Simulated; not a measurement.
TaAs2, in the lowest of the structures calculated here: C2/m (No. 12), mS12; a = 9.333 Å, b = 3.369 Å, c = 7.747 Å, α = γ = 90.00°, β = 119.66°; Ta 4i (0.157, 0.000, 0.195); As 4i (0.140, 0.000, 0.527); As 4i (0.405, 0.000, 0.109). Computed with PBEsol (plane waves to 420 eV, PAW, scalar-relativistic). Element references, the lowest calculated here: As (R-3m), Ta (Im-3m).

Total energies (eV/atom, σ → 0; comparable only within this code, potentials and settings):

```csv
phase,E (eV/atom)
TaAs2 (C2/m),-6478.044
As (R-3m),-4813.025
Ta (Im-3m),-9806.499
```

What is the formation energy of this C2/m form of TaAs2 from the elements?

E_f = -6478.044 − [1 × (-9806.499) + 2 × (-4813.025)] / 3 = -0.53 eV/atom (-1.6 eV per formula unit).

Static energies, no anion corrections, no zero-point energy. Values are rounded to 0.01 eV/atom. Spin-orbit coupling is missing from these energies, which matters for elements this heavy. The compounds carry no spin polarisation.
